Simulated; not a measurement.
ScAl$_{3}$ (Cu3Au type, Pm-3m), a = 4.0858 Å, b = 4.0858 Å, c = 4.0858 Å, α = 90.00°, β = 90.00°, γ = 90.00°.

Relaxed with r²SCAN.

Task: Decompose the optical modes at the zone centre into irreducible representations, and say which are infrared and Raman allowed.

Result: Point group m-3m: Γ_opt = 2T1u + T2u. Infrared: T1u. Raman: none.

Task: Assign frequencies (DFPT, DFT-r²SCAN with PAW potentials).

Result: T1u 245, T2u 268, T1u 345 cm⁻¹.

Symmetry was held in the r²SCAN relaxation. No spin polarisation was allowed. As this level gives no gap, phonon frequencies hold no LO–TO term and depend on the k-mesh and smearing (Fermi–Dirac, 0.1 eV here).

Potentials: the earlier of the program's two PAW sets. The files were generated under PBE; for other functionals the program regenerates the frozen cores, and for LDA and PBEsol the local potential too.
